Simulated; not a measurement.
Input file for the program:

Input:
```yaml
crystal:
  lattice:
    - [2.8242007347, 0.0, 0.0]
    - [-1.4121003674, 2.4458295817, 0.0]
    - [0.0, 0.0, 37.0]
  periodic: [true, true, false]
  atoms:
    - { symbol: N, position: [0.3333333333, 0.6666666667, 0.4310237197] }
    - { symbol: Mo, position: [0.0, 0.0, 0.4609197598] }
    - { symbol: N, position: [0.3333333333, 0.6666666667, 0.5] }
    - { symbol: Mo, position: [0.0, 0.0, 0.5390802402] }
    - { symbol: N, position: [0.3333333333, 0.6666666667, 0.5689762803] }
kpoints:
  mp_grid: { grid: [24, 24, 1] }
hamiltonian:
  xc: r2scan
  dispersion: d4
  pseudopotentials: { kind: paw }
scf:
  occupations: { method: gaussian, width: 0.05 }
relax:
  f_tol: 0.005
  max_steps: 150
output:
  eigenvalues: true
  stress: true
  write_potential: true
  volumetric_format: []
```

Output (shortened):

```
WARN output.stress: scf.convergence.dr2_threshold = 2.5e-8 eV (the default of a walk held to its f_tol) is looser than the 5e-10 eV advised for a printed …
Pseudopotential: N, paw, valence charge 5
Pseudopotential: Mo, paw, valence charge 14
Functional definition: r2SCAN
Crystal: 5 atoms, lattice volume = 255.578 Å³
Basis set: ecut = 500 eV, 6459 PW (Γ), exchange–correlation on 96×96×1080 points (64 copies of the dense FFT grid, shifted against one another)
Bands: 27, of which v1, the nominal top of the filled ones, is band 22 counted from 1 (21 counted from 0)
Symmetry: 12 space group operations
Space group: P-6m2 (ITA 187), of the structure as read, at distance tolerance 6.3e-5 Å
k-points: 61 of 576 (time reversal used)
SCF iter   1: F=—  HF=-11090.742501 eV  |F-HF|=—  |Δ(HF+E_count)|=         —  Δρ=8.83e-3  dr2=5.25e-1  dr2_τ=3.68e-1  ethr=1.77e-3  ⟨swp⟩=15.8  Hψ=14190  notcnv=0
preconditioner: auto → LDOS
SCF iter   2: F=—  HF=-11090.801704 eV  |F-HF|=—  |Δ(HF+E_count)|=   5.92e-2  Δρ=2.48e-3  dr2=1.08e-2  dr2_τ=1.32e-2  ethr=1.22e-3  ⟨swp⟩=4.0  Hψ=4106  notcnv=0  defer=61
SCF iter   3: F=—  HF=-11090.805509 eV  |F-HF|=—  |Δ(HF+E_count)|=   3.81e-3  Δρ=9.14e-4  dr2=5.63e-3  dr2_τ=2.73e-4  ethr=2.50e-5  ⟨swp⟩=4.1  Hψ=4998  notcnv=0  defer=61
SCF iter   4: F=—  HF=-11090.805111 eV  |F-HF|=—  |Δ(HF+E_count)|=   3.98e-4  Δρ=3.78e-4  dr2=5.91e-4  dr2_τ=2.39e-5  ethr=1.31e-5  ⟨swp⟩=3.5  Hψ=3254  notcnv=0  defer=61
SCF iter   5: F=—  HF=-11090.805083 eV  |F-HF|=—  |Δ(HF+E_count)|=   2.80e-5  Δρ=7.26e-5  dr2=5.08e-5  dr2_τ=1.24e-6  ethr=1.38e-6  ⟨swp⟩=3.8  Hψ=3937  notcnv=0  defer=61
SCF iter   6: F=—  HF=-11090.805082 eV  |F-HF|=—  |Δ(HF+E_count)|=   1.02e-6  Δρ=3.54e-5  dr2=3.34e-6  dr2_τ=5.45e-7  ethr=1.18e-7  ⟨swp⟩=3.5  Hψ=3526  notcnv=0  defer=61
SCF iter   7: F=-11090.805083 eV  HF=-11090.805083 eV  |F-HF|=3.92e-7  |Δ(HF+E_count)|=   7.03e-7  Δρ=1.23e-5  dr2=3.11e-7  dr2_τ=7.20e-8  ethr=1.45e-9  ⟨swp⟩=33.0  Hψ=24693  notcnv=0
SCF 1 converged in 7 iterations: F = -11090.805083 eV  dr2 = 3.11e-7
relax step   1: F+E_penalty+E_count = -11090.80508335 eV  Δ(F+E_penalty+E_count) = +0.000e0 eV  max|allowed force component| = 6.518e-1 eV/Å  Δτ_max = 0.0000 Å  (7 SCF iters, dr2 threshold 6.25e-7 eV, accepted)
Crystal: 5 atoms, lattice volume = 255.578 Å³
iter 1 solved again at ethr=1.96e-5 eV; its pass at ethr=3.10e-3 eV (dr2=8.43e-3 eV) is discarded
SCF iter   1: F=—  HF=-11090.823416 eV  |F-HF|=—  |Δ(HF+E_count)|=         —  Δρ=1.98e-3  dr2=8.50e-3  dr2_τ=6.61e-2  ethr=1.96e-5  ⟨swp⟩=4.0  Hψ=7371  notcnv=0  defer=61
preconditioner: auto → LDOS
SCF iter   2: F=—  HF=-11090.822132 eV  |F-HF|=—  |Δ(HF+E_count)|=   1.28e-3  Δρ=1.20e-3  dr2=4.95e-3  dr2_τ=3.95e-4  ethr=1.96e-5  ⟨swp⟩=4.1  Hψ=4600  notcnv=0  defer=61
SCF iter   3: F=—  HF=-11090.821736 eV  |F-HF|=—  |Δ(HF+E_count)|=   3.95e-4  Δρ=2.59e-4  dr2=2.08e-4  dr2_τ=3.12e-5  ethr=1.15e-5  ⟨swp⟩=3.1  Hψ=3139  notcnv=0  defer=61
SCF iter   4: F=—  HF=-11090.821800 eV  |F-HF|=—  |Δ(HF+E_count)|=   6.34e-5  Δρ=1.40e-4  dr2=9.41e-5  dr2_τ=1.30e-5  ethr=4.84e-7  ⟨swp⟩=3.5  Hψ=3874  notcnv=0  defer=61
SCF iter   5: F=-11090.821788 eV  HF=-11090.821796 eV  |F-HF|=8.78e-6  |Δ(HF+E_count)|=   3.42e-6  Δρ=3.50e-5  dr2=1.15e-5  dr2_τ=5.25e-7  ethr=6.17e-8  ⟨swp⟩=31.8  Hψ=26534  notcnv=0
SCF 2 converged in 5 iterations: F = -11090.821788 eV  dr2 = 1.15e-5
relax step   2: F+E_penalty+E_count = -11090.82178753 eV  Δ(F+E_penalty+E_count) = -1.670e-2 eV  max|allowed force component| = 2.384e-1 eV/Å  Δτ_max = 0.0340 Å  (5 SCF iters, dr2 threshold 2.66e-5 eV, accepted)
Crystal: 5 atoms, lattice volume = 255.578 Å³
SCF iter   1: F=—  HF=-11090.816653 eV  |F-HF|=—  |Δ(HF+E_count)|=         —  Δρ=6.65e-4  dr2=6.24e-4  dr2_τ=1.36e-2  ethr=1.26e-5  ⟨swp⟩=4.0  Hψ=5596  notcnv=0  defer=61
preconditioner: auto → LDOS
SCF iter   2: F=—  HF=-11090.823513 eV  |F-HF|=—  |Δ(HF+E_count)|=   6.86e-3  Δρ=3.91e-4  dr2=8.27e-4  dr2_τ=4.84e-5  ethr=1.45e-6  ⟨swp⟩=3.2  Hψ=4413  notcnv=0  defer=61
SCF iter   3: F=—  HF=-11090.823419 eV  |F-HF|=—  |Δ(HF+E_count)|=   9.41e-5  Δρ=1.64e-4  dr2=8.48e-5  dr2_τ=1.14e-5  ethr=1.45e-6  ⟨swp⟩=2.9  Hψ=3182  notcnv=0  defer=61
SCF iter   4: F=—  HF=-11090.823425 eV  |F-HF|=—  |Δ(HF+E_count)|=   6.34e-6  Δρ=4.81e-5  dr2=5.47e-6  dr2_τ=2.06e-6  ethr=1.97e-7  ⟨swp⟩=3.7  Hψ=3736  notcnv=0  defer=61
SCF iter   5: F=-11090.823427 eV  HF=-11090.823427 eV  |F-HF|=5.32e-7  |Δ(HF+E_count)|=   1.91e-6  Δρ=1.18e-5  dr2=5.37e-7  dr2_τ=6.45e-8  ethr=8.26e-9  ⟨swp⟩=30.3  Hψ=24776  notcnv=0
SCF 3 converged in 5 iterations: F = -11090.823427 eV  dr2 = 5.37e-7
  Residual-converged pass: ⟨swp⟩=1.0  Hψ=1892  notcnv=0  max |occ|·‖R‖ = 7.1e-9 eV (tolerance 1.0e-8 eV)  dr2=5.37e-7  dr2_τ=6.45e-8  dr2_onsite=6.52e-9  max |Δocc| = 1.1e-10
relax step   3: F+E_penalty+E_count = -11090.82342729 eV  Δ(F+E_penalty+E_count) = -1.640e-3 eV  max|allowed force component| = 1.177e-2 eV/Å  Δτ_max = 0.0081 Å  (5 SCF iters, dr2 threshold 3.55e-6 eV, accepted)
Crystal: 5 atoms, lattice volume = 255.578 Å³
iter 1 solved again at ethr=1.25e-9 eV; its pass at ethr=3.10e-3 eV (dr2=5.39e-7 eV) is discarded
SCF iter   1: F=—  HF=-11090.823427 eV  |F-HF|=—  |Δ(HF+E_count)|=         —  Δρ=1.18e-5  dr2=5.37e-7  dr2_τ=6.45e-8  ethr=1.25e-9  ⟨swp⟩=1.0  Hψ=4758  notcnv=0
preconditioner: auto → LDOS
SCF iter   2: F=—  HF=-11090.823428 eV  |F-HF|=—  |Δ(HF+E_count)|=   8.34e-7  Δρ=7.42e-6  dr2=2.62e-7  dr2_τ=1.81e-8  ethr=1.25e-9  ⟨swp⟩=3.3  Hψ=3445  notcnv=0
SCF iter   3: F=—  HF=-11090.823428 eV  |F-HF|=—  |Δ(HF+E_count)|=   2.26e-8  Δρ=2.41e-6  dr2=3.53e-8  dr2_τ=1.93e-9  ethr=6.09e-10  ⟨swp⟩=3.2  Hψ=3334  notcnv=0
SCF iter   4: F=-11090.823428 eV  HF=-11090.823428 eV  |F-HF|=1.26e-8  |Δ(HF+E_count)|=   2.10e-8  Δρ=1.07e-6  dr2=2.77e-9  dr2_τ=4.94e-10  ethr=5.81e-11  ⟨swp⟩=18.9  Hψ=19310  notcnv=0
SCF 4 converged in 4 iterations: F = -11090.823428 eV  dr2 = 2.77e-9
relax step   4: F+E_penalty+E_count = -11090.82342760 eV  Δ(F+E_penalty+E_count) = -3.137e-7 eV  max|allowed force component| = 1.089e-2 eV/Å  Δτ_max = 0.0000 Å  (4 SCF iters, accepted)
Crystal: 5 atoms, lattice volume = 255.578 Å³
SCF iter   1: F=—  HF=-11090.823420 eV  |F-HF|=—  |Δ(HF+E_count)|=         —  Δρ=2.78e-5  dr2=1.06e-6  dr2_τ=2.10e-5  ethr=2.03e-8  ⟨swp⟩=4.0  Hψ=5359  notcnv=0
preconditioner: auto → LDOS
SCF iter   2: F=—  HF=-11090.823431 eV  |F-HF|=—  |Δ(HF+E_count)|=   1.03e-5  Δρ=1.35e-5  dr2=8.71e-7  dr2_τ=6.22e-8  ethr=2.48e-9  ⟨swp⟩=3.1  Hψ=4309  notcnv=0
SCF iter   3: F=—  HF=-11090.823431 eV  |F-HF|=—  |Δ(HF+E_count)|=   1.14e-8  Δρ=6.93e-6  dr2=1.86e-7  dr2_τ=2.21e-8  ethr=2.03e-9  ⟨swp⟩=2.9  Hψ=3140  notcnv=0
SCF iter   4: F=-11090.823431 eV  HF=-11090.823431 eV  |F-HF|=1.14e-8  |Δ(HF+E_count)|=   9.13e-8  Δρ=1.89e-6  dr2=7.05e-9  dr2_τ=2.37e-9  ethr=5.81e-11  ⟨swp⟩=19.0  Hψ=21368  notcnv=0
SCF 5 converged in 4 iterations: F = -11090.823431 eV  dr2 = 7.05e-9
relax step   5: F+E_penalty+E_count = -11090.82343076 eV  Δ(F+E_penalty+E_count) = -3.161e-6 eV  max|allowed force component| = 1.823e-4 eV/Å  Δτ_max = 0.0003 Å  (4 SCF iters, accepted)
Crystal: 5 atoms, lattice volume = 255.578 Å³
iter 1 solved again at ethr=1.63e-11 eV; its pass at ethr=3.10e-3 eV (dr2=6.99e-9 eV) is discarded
SCF iter   1: F=—  HF=-11090.823431 eV  |F-HF|=—  |Δ(HF+E_count)|=         —  Δρ=1.89e-6  dr2=7.07e-9  dr2_τ=2.37e-9  ethr=1.63e-11  ⟨swp⟩=1.1  Hψ=11027  notcnv=0
preconditioner: auto → LDOS
SCF iter   2: F=-11090.823431 eV  HF=-11090.823431 eV  |F-HF|=3.52e-9  |Δ(HF+E_count)|=   1.24e-8  Δρ=1.36e-6  dr2=8.39e-9  dr2_τ=6.55e-10  ethr=1.63e-11  ⟨swp⟩=18.2  Hψ=19151  notcnv=0
SCF 6 converged in 2 iterations: F = -11090.823431 eV  dr2 = 8.39e-9
WARN: The output density's exchange-correlation potential varies sharply where the density is thin …
the relaxation is at rest under the 12 symmetry operations that the run kept from its start: a minimum is not shown …
SCF converged after 2 iterations
Stability not checked: this state was not tested for a lower state beside it, because too few of the mixer's solves of this state at the end of the SCF gave a …
Free energy (F): -11090.823431 eV
Harris-Foulkes:  -11090.823431 eV  (|F-HF|=3.52e-9)
Internal energy: -11090.820598 eV  (E = F + TS)
E sigma→0 (E₀):  -11090.822014 eV
Entropy (-TS):   -0.002833 eV (-0.567 meV/atom)
Fermi energy:    -7.284521 eV
--- Per-component energies (eV) ---
  E_band       = -1195.021302
  E_kinetic    = 1275.563453
  E_local      = -176827.644887  (includes V_loc(G=0)·N_el)
  E_nonlocal   = 418.583806
  E_hartree    = 87501.114954
  E_xc         = -537.016435
  E_vxc        = -767.751052  (∫ρ·V_xc dr)
  E_paw        = -6818.748559  (= ΣΔE_a)
  E_vpaw       = -344.735673  (= ΣTr[D̂ρ^β])
  E_aug_tail   = 0.000055  (compensation charges beyond the density's cutoff)
  E_vtau       = 48.722326  (kinetic-family band-sum trace: ∫τ·v_τ [+ j·A + Jᵃ·Aᵃ] dr)
  E_ewald      = 83898.413936
  E_disp       = -0.555819  (pairwise vdW)
  E_core_change = -0.531101  (= ΣΔE_core)
  E_smearing   = -0.002833  (= −TS)
  E_closure    =  0.000000  (closes the sum)
  Σ components = -11090.823431   (vs F -11090.823431, Δ=0.00e0)
  [band-id]    e_kinetic+e_local+e_nonlocal+2·e_hartree+e_vxc+e_vpaw+e_augmentation_tail+e_vtau = -1195.032064   (vs E_band -1195.021302, Δ=-1.08e-2)
--- Forces (eV/Å), atoms counted from 1 ---
  atom   1  N      0.00000000     0.00000000     0.00000906
  atom   2  Mo     0.00000000     0.00000000     0.00002543
  atom   3  N      0.00000000     0.00000000     0.00000000
  atom   4  Mo     0.00000000     0.00000000    -0.00002543
  atom   5  N      0.00000000     0.00000000    -0.00000906
  max |Σ_I F_I| component: 2.15e-15 eV/Å
--- 2D stress c σ (N/m, compression-positive) ---
       11.835412       0.000000       0.000000
        0.000000      11.835412       0.000000
        0.000000       0.000000       0.000000
  P = ½ c Tr σ = 11.8354 N/m
--- Band table (eV; the first three rows and the last of 61) ---
  k-point 0: bands = ["-71.1685", "-71.1335", "-44.8267", "-44.4432", "-43.9501", "-43.9501", "-43.9199", "-43.9199", "-25.2242", "-22.9083", "-22.0227", "-14.7523", "-13.3015", "-12.2484", "-12.2484", "-11.5872", "-11.5872", "-10.7007", "-10.7007", …
  k-point 1: bands = ["-71.1655", "-71.1305", "-44.8217", "-44.4396", "-43.9732", "-43.9549", "-43.9418", "-43.9246", "-25.1932", "-22.8875", "-22.0304", "-14.7252", "-13.2697", "-12.3047", "-12.2078", "-11.6517", "-11.5567", "-10.7515", "-10.7482", …
  k-point 2: bands = ["-71.1565", "-71.1216", "-44.8071", "-44.4290", "-44.0407", "-44.0056", "-43.9691", "-43.9383", "-25.1030", "-22.8282", "-22.0528", "-14.6501", "-13.2029", "-12.4319", "-12.0899", "-11.8203", "-11.4699", "-10.8942", "-10.8799", …
  k-point 60: bands = ["-70.9627", "-70.9312", "-44.9138", "-44.8466", "-44.7447", "-44.6933", "-44.4872", "-44.1766", "-23.6215", "-21.9846", "-21.9668", "-15.4526", "-14.0325", "-13.6240", "-13.0147", "-11.8814", "-10.2076", "-10.0067", "-9.5222", …
--- Relaxed structure (5 steps of the walk, 5 accepted, 0 SCFs on fresh bases) ---
  F+E_penalty+E_count = -11090.82343076 eV   max|allowed force component| = 1.823e-4 eV/Å
  cell:  # Å, volume = 255.5780 Å³
    - [2.824200734736445, 2.8867356001060602e-11, 0.0]
    - [-1.4121003673932224, 2.4458295816540043, 0.0]
    - [0.0, 0.0, 37.0]
  atoms:
    - { symbol: N, position: [0.3333333333333333, 0.6666666666666666, 0.43020547836254036] }
    - { symbol: Mo, position: [0.0, -2.4424906545113865e-17, 0.46084442517797275] }
    - { symbol: N, position: [0.3333333333333333, 0.6666666666666666, 0.49999999999999994] }
    - { symbol: Mo, position: [0.0, -2.4424906545113865e-17, 0.5391555748220271] }
    - { symbol: N, position: [0.3333333333333333, 0.6666666666666666, 0.5697945216374597] }
```

Cost: roughly 6 core-minutes on shared cores.

This run is a variant of the relaxed cell: strain -2 % along x, -2 % along y, atoms relaxed.

The layer was typed in or built on a layer type; whether it exists free-standing was not checked. The strained cell keeps its size and symmetry.

Potentials: the later of the program's two PAW sets.

The program is a plane-wave DFT code.
